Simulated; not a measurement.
An input:

Input:
```yaml
crystal:
  lattice:
    - [2.7000006105, 0.0, 0.0]
    - [-1.3500003052, 2.3382691189, 0.0]
    - [0.0, 0.0, 8.81816]
  atoms:
    - { symbol: Ru, position: [0.0, 0.0, 0.0] }
    - { symbol: Ru, position: [0.6666666667, 0.3333333333, 0.25] }
    - { symbol: Ru, position: [0.0, 0.0, 0.5] }
    - { symbol: Ru, position: [0.3333333333, 0.6666666667, 0.75] }
kpoints:
  mp_grid: { grid: [14, 14, 4] }
hamiltonian:
  xc: r2scan
  pseudopotentials: { kind: paw }
scf:
  occupations: { method: gaussian, width: 0.1 }
relax:
  f_tol: 0.02
  max_steps: 150
  cell: {}
output: { eigenvalues: true }
```

Task: How many symmetry operations and irreducible k-points will the run report?

Result: 24 operations, 72 of 784 k-points.

Task: With a cutoff of 500 eV, how many plane waves at Γ?

Result: 1389.

It took roughly 100 core-seconds on shared server cores.

Space group P6_3/mmc (dhcp (α-La type)). The start of the workflow was typed in or built on a structure type. Its sites differ from those of the usual phase in this space group: another stacking or structure type. The cell was relaxed with r²SCAN under the symmetry of its start; its stability against distortions is not shown here. The run is not spin-polarised.

Potentials: the later of the program's two PAW sets.

The program is a plane-wave DFT code.
